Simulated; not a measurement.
**How far is this Te3As5 from the hull?**

Method: DFT PBE, scalar-relativistic, plane waves, PAW. All cells share a 420 eV cutoff and Γ-centred k meshes spaced at most about 0.3 Å⁻¹ (about 0.25 or finer for metals, 2π included). No spin polarisation.

Formation energies are uncorrected and refer to the elements' standard structures at the same level.

These are static total energies at zero pressure. No dispersion correction is applied, so the spacing and binding between layers, chains or molecules are poorly described (Te3As2 C2/m). These runs have no spin–orbit coupling, which can matter for Te. In Te3As5 Pm-3m an odd number of electrons in the primitive cell allows no gap without spin; a larger cell or a magnetic state could open one. The reference forms of As and Te are held partly by dispersion forces, which this level lacks.

The competitors are the elements and 1 reference phase of this chemical system (from databases or known types: Te3As2), relaxed at the same level; other known phases may be missing.

The candidate was reached from: random cell.

```
Te As
1.0
     5.83398    0.00000    0.00000
     0.00000    5.83398    0.00000
     0.00000    0.00000    5.83398
Te As
3 5
Direct
  0.50000 0.00000 0.00000
  0.00000 0.50000 0.00000
  0.00000 0.00000 0.50000
  0.00000 0.50000 0.50000
  0.50000 0.00000 0.50000
  0.50000 0.50000 0.00000
  0.00000 0.00000 0.00000
  0.50000 0.50000 0.50000
```

The lowest competing mixture at this composition:

```csv
phase,space group,source,share of atoms,ΔE_f (eV/atom)
As,-,element,0.3750,-0.0005
Te3As2,C2/m (No. 12),COD,0.6250,-0.016
```

The lowest database cell of As (-0.0005) lies slightly below the reference, hence the non-zero entry.

Question: What are the hull's energy here, the candidate's formation energy and its margin?

Answer: The hull lies at -0.010 eV/atom, the weighted sum of the last column. The candidate has 0.143 eV/atom, which is 153 meV/atom above it. The candidate matches no cell in the subsets of the Crystallography Open Database and the Materials Project at hand. It is metastable at best. Whether it is a true minimum wasn't tested by phonons.
